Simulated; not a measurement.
Q: Each is relaxed and computed with DFT-r²SCAN with PAW potentials. Which is the only one with a gap?
(A) CoGe, C2/m (Pearson symbol mS16)
(B) CoP, Pnma (Co on 4c, P on 4c)
(C) CoP2, P2_1/c (Co on 4e, P on 4e, P on 4e)
(D) LaCoSi3, I4mm (La on 2a, Co on 2a, Si on 2a, Si on 4b)

A: C, CoP2, P2_1/c (Co on 4e, P on 4e, P on 4e). CoP2: gap 0.56 eV; CoP: metal; LaCoSi3: metal; CoGe: metal. Standing as an ambient phase not checked: CoP2, P2_1/c (Co on 4e, P on 4e, P on 4e); CoP, Pnma (Co on 4c, P on 4c); LaCoSi3, I4mm (La on 2a, Co on 2a, Si on 2a, Si on 4b); CoGe, C2/m (Pearson symbol mS16). All cells were relaxed under the symmetry of their starts (and spin orders); stability against distortions was not tested throughout. Rows with no word on spin ran without spin polarisation. Scalar-relativistic: spin–orbit coupling is off unless named, which matters more the heavier the elements.

Potentials: the later of the program's two PAW sets.
